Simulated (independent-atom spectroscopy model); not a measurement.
## X-ray reflectivity of Ag / IrO₂ / MgF₂ / AlAs / SiC

Model calculation of the specular X-ray reflectivity by Parratt recursion with Névot-Croce roughness and Henke factors; no beam divergence or background; θ is the grazing angle of incidence, not 2θ. Photon energy 17479.3 eV; layers from the top.

| layer | density (g/cm³) | thickness (nm) | roughness of its top (nm) |
| --- | --- | --- | --- |
| Ag | 10.45 | 11.9 | 0.63 |
| IrO₂ | 10.84 | 2.37 | 0.79 |
| MgF₂ | 2.96 | 17.4 | 0.24 |
| AlAs | 3.27 | 23.5 | 0.67 |
| SiC | 3.21 | substrate | 0.28 |

(θ (°), log₁₀ R): (0.060, -0.01), (0.070, -0.01), (0.080, -0.01), (0.090, -0.01), (0.100, -0.01), (0.110, -0.01), (0.120, -0.02), (0.130, -0.02), (0.140, -0.02), (0.150, -0.03), (0.160, -0.04), (0.170, -0.05), (0.180, -0.07), (0.190, -0.10), (0.200, -0.16), (0.210, -0.27), (0.220, -0.50), (0.230, -0.91), (0.240, -1.73), (0.250, -2.17), (0.260, -1.49), (0.270, -1.28), (0.280, -1.20), (0.290, -1.20), (0.300, -1.30), (0.310, -1.46), (0.320, -1.69), (0.330, -2.03), (0.340, -2.67), (0.350, -3.69), (0.360, -2.85), (0.370, -2.43), (0.380, -2.18), (0.390, -2.05), (0.400, -2.03), (0.410, -2.06), (0.420, -2.12), (0.430, -2.23), (0.440, -2.45), (0.450, -2.78), (0.460, -3.21), (0.470, -4.07), (0.480, -4.19), (0.490, -3.32), (0.500, -3.02), (0.510, -2.86), (0.520, -2.74), (0.530, -2.68), (0.540, -2.71), (0.550, -2.80), (0.560, -2.91), (0.570, -3.07), (0.580, -3.36), (0.590, -3.85), (0.600, -4.72), (0.610, -5.25), (0.620, -4.08), (0.630, -3.63), (0.640, -3.43), (0.650, -3.34)

The reflectivity stays below one half from 0.22° on. Away from its ends the grid shows 4 minima deeper than 0.02 in log₁₀ R, and log₁₀ R is -3.3 at 0.65°. Above the critical angle this step would barely resolve the fastest fringes.
